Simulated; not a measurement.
Yb₃PbO (anti-perovskite, Pm-3m) under volume change, plane-wave PAW r²SCAN, scaled uniformly.

```csv
V (Å³/atom),E − E(relaxed) (meV/atom),P (GPa)
19.992,43.7,7.72
20.652,18.3,4.70
21.311,4.3,2.16
21.970,0.0,0.00
22.629,…,…
23.288,14.6,-3.37
23.947,…,…
```

Question: What belongs in the gaps?

Answer: 
- 23.947, E − E(relaxed) (meV/atom): 31.3
- 23.947, P (GPa): -4.68
- 22.629, E − E(relaxed) (meV/atom): 3.9
- 22.629, P (GPa): -1.83

Question: What does a third-order Birch–Murnaghan fit give for V₀, B₀ and B′?

Answer: V₀ = 21.97 Å³/atom, B₀ = 66.0 GPa, B′ = 4.5.

The workflow started from an entry of the Crystallography Open Database (COD). Whether it is the stable phase at ambient conditions was not checked. The cell was relaxed with r²SCAN under the symmetry of its start; its stability against distortions is not shown here. The workflow began spin-polarised and lost its moments. The 4f shell is in the valence. No Hubbard U is applied. Scalar-relativistic: spin–orbit coupling is off unless named, which matters more the heavier the elements.

Potentials: the later of the program's two PAW sets.
